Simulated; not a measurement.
# Is this TiAl₂C₂ stable against decomposition?

Method: DFT PBE, scalar-relativistic, plane waves, PAW. Settings: cutoff 420 eV, Γ-centred meshes spaced at most about 0.3 Å⁻¹, and about 0.25 Å⁻¹ or finer for metals (2π included), Gaussian smearing. No spin polarisation.

Formation energies are uncorrected and refer to the elements' standard structures at the same level.

Temperature and zero-point effects are left out. The reference form of C is held partly by dispersion forces, which this level lacks.

The competitors are the elements and 16 reference phases of this chemical system (from databases or known types, among them Al4C3, Ti2Al, Ti2AlC, Ti2C, Ti3Al, Ti3Al5, Ti3AlC, Ti3AlC2), relaxed at the same level; other known phases may be missing.

The candidate was reached from: Sr2ZnAs2 type (P-6m2).

```yaml
crystal:
  lattice:
    - [3.34940, 0.00000, 0.00000]
    - [-1.67470, 2.90067, 0.00000]
    - [0.00000, 0.00000, 6.56618]
  atoms:
    - { symbol: Ti, position: [0.66667, 0.33333, 0.00000] }
    - { symbol: Al, position: [0.00000, 0.00000, 0.67936] }
    - { symbol: Al, position: [0.00000, 0.00000, 0.32064] }
    - { symbol: C, position: [0.66667, 0.33333, 0.50000] }
    - { symbol: C, position: [0.33333, 0.66667, 0.00000] }
```

Q: Into what would it decompose?

A: Its formation energy is 0.476 eV/atom. The lowest competing mixture at this composition is this:

```
phase       space group             source  share of atoms  ΔE_f (eV/atom)
Al4C3    R-3m (No. 166)                COD          0.5385          -0.089
TiAl3  I4/mmm (No. 139)  Materials Project          0.1231          -0.396
  TiC   Fm-3m (No. 225)      textbook type          0.3385          -0.831
```

The mixture lies at -0.378 eV/atom, and the candidate lies 0.85 eV/atom above it. The candidate matches no cell in the subsets of the Crystallography Open Database and the Materials Project at hand. The margin is far too high for a likely synthesis.
